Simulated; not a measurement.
Relaxed-ion elastic tensor of MoRu (L1₀ or tetragonal B2, P4/mmm) in GPa (Voigt order), the unnamed program at the PBEsol level (PAW); density 11.40 g/cm³, 14.35 Å³ per atom.

```
 531   128   244   0.0   0.0   0.0
 128   531   244   0.0   0.0   0.0
 244   244   440   0.0   0.0   0.0
 0.0   0.0   0.0   166   0.0   0.0
 0.0   0.0   0.0   0.0   166   0.0
 0.0   0.0   0.0   0.0   0.0  82.3
```

Q: Is the crystal mechanically stable?

A: Yes: the smallest eigenvalue of C is 82.3 GPa.

Q: Work out the Voigt, Reuss and Hill averages.

A: K_V = 304, K_R = 304, K_H = 304; G_V = 142, G_R = 126, G_H = 134 GPa.

Q: Give Young's modulus, Poisson's ratio, Pugh's ratio and the universal anisotropy index.

A: E = 9KG/(3K + G) = 350 GPa; ν = 0.31; K/G = 2.27 (ductile by the Pugh limit of 1.75); A_U = 5G_V/G_R + K_V/K_R − 6 = 0.66.

Q: Estimate the sound speeds and the Debye temperature.

A: v_l = √((K + 4G/3)/ρ) = 6500 m/s, v_t = √(G/ρ) = 3430 m/s, mean 3830 m/s; Θ = (h/k)(3n/4πV)^(1/3) v_m = 469 K.

Q: Solve the Christoffel equation for the three sound speeds along x, y, z.

A: Eigenvalues of C_ijkl n_j n_l equal ρv². In km/s, slowest first: x 2.69, 3.82, 6.83; y 2.69, 3.82, 6.83; z 3.82, 3.82, 6.22.

Q: How much does each axis shrink under pressure?

A: Linear compressibilities β_i = Σ_j S_ij (j = 1 to 3): x 1.1, y 1.1, z 1.00 per TPa.

The start of the workflow was typed in or built on a structure type; neither database checked (COD, Materials Project) lists it. Its standing as an ambient phase is unchecked. Symmetry was held in the PBEsol relaxation; of distortions, only those at the zone centre were tested. No spin polarisation was allowed. As this level gives no gap, shear constants depend on the k-mesh and smearing (Fermi–Dirac, 0.1 eV here). On the denser mesh and wider smearing of the elastic run this cell carries a stress of 0.3 GPa.

Potentials: the earlier of the program's two PAW sets. The files were generated under PBE; for other functionals the program regenerates the frozen cores, and for LDA and PBEsol the local potential too.
